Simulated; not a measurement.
A distorted cell of CaTiO₃ (cubic perovskite):

```
CELL_PARAMETERS angstrom
      3.84142     0.00000     0.00000
      0.00000     3.84142     0.00000
      0.00000     0.00000     3.84142
ATOMIC_POSITIONS crystal
  Ca 0.00000 0.00000 0.00000
  Ti 0.50000 0.50000 0.50000
  O  0.00000 0.50000 0.50000
  O  0.50000 0.50000 0.00000
  O  0.45431 0.95431 0.45431
```

Calculation: PBEsol (plane waves to 420 eV, PAW, scalar-relativistic). k mesh 7×7×7 (Γ-centred), Fermi-Dirac smearing 0.05 eV. The energy includes the smearing's −TS. Compression counts positive. CaTiO3 is run without spin polarisation. CaTiO3 was relaxed with its symmetry unable to fall. The PAW data are the program's earlier set. This is a high-temperature form of CaTiO3.

**Question.** What forces act on the atoms (eV/Å, Cartesian)?

**Answer.** 
```csv
atom,Fx,Fy,Fz
Ca1,0.175,-0.163,0.175
Ti2,0.193,-0.924,0.193
O3,-1.021,-1.003,0.208
O4,0.208,-1.003,-1.021
O5,0.445,3.093,0.445
```

**Question.** Give the stress tensor in GPa and the pressure.

**Answer.** 
```
   2.22     0.33    -0.26
   0.33     4.91     0.33
  -0.26     0.33     2.22
```
The pressure, a third of the trace, is 3.12 GPa.

**Question.** In it atom 5 sits (-0.176, -0.176, -0.176) Å away from its relaxed site. What is its energy relative to the relaxed cell?

**Answer.** 335 meV/cell.

(A displaced cell: forces are minus the slopes of the energy, force constants its curvatures, and phonons follow from these.)
